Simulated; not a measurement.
Ce (fcc (Cu type)), relaxed with LDA (plane waves, PAW): a = 4.5205 Å, b = 4.5205 Å, c = 4.5205 Å, α = 90.00°, β = 90.00°, γ = 90.00°.

- B₀ by P(V) fit (GPa) = 56.6
- K_Hill (GPa) = 55.7
- G_Hill (GPa) = 36.8
- Θ_D (K) = 221

Problem. The same phase is relaxed and computed with r²SCAN in the same code. What are the cell and these values now?

Solution. a = b = c = 4.6619 Å, α = β = γ = 90.00°.

* **B₀ by P(V) fit (GPa)**: 43.1
* **K_Hill (GPa)**: 42.4
* **G_Hill (GPa)**: 36.5
* **Θ_D (K)**: 222

Caveat: open 4f shells can settle in a state that is not the lowest. Relaxed far from the usual cell of the phase: Ce, fcc (Cu type) with LDA; Ce, fcc (Cu type) with r²SCAN. Began spin-polarised and lost the moments: Ce, fcc (Cu type) with LDA; Ce, fcc (Cu type) with r²SCAN. All cells were relaxed under the symmetry of their starts (and spin orders); stability against distortions was not tested throughout. No Hubbard U is applied. Spin–orbit coupling is left out wherever it is not named.

Potentials: the later of the program's two PAW sets.

The program is a plane-wave DFT code.
